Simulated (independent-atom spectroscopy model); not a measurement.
CuH₂CO₃: electron backscattering and penetration

Material: CuH₂CO₃, density 3.039 g/cm³ (from a cell in the Crystallography Open Database). Monte Carlo simulation with 6000 electron tracks, free-atom Dirac elastic cross sections and the Joy-Luo stopping power; no straggling, secondaries or channelling.

Beam tilt 45° from the normal.

```tsv
beam (keV)	backscatter coefficient	mean exit energy / beam energy	depth holding 99 % of tracks (nm)	median deposition depth (nm)	radius holding 90 % of exits (nm)
3	0.29	0.65	110	33	77
15	0.30	0.68	1600	490	1100
20	0.29	0.68	2600	810	1800
```

Run: 0.79 s of CPU time on 1 thread of Intel(R) Xeon(R) Processor @ 2.60GHz (shared host), peak memory 0.87 GiB.
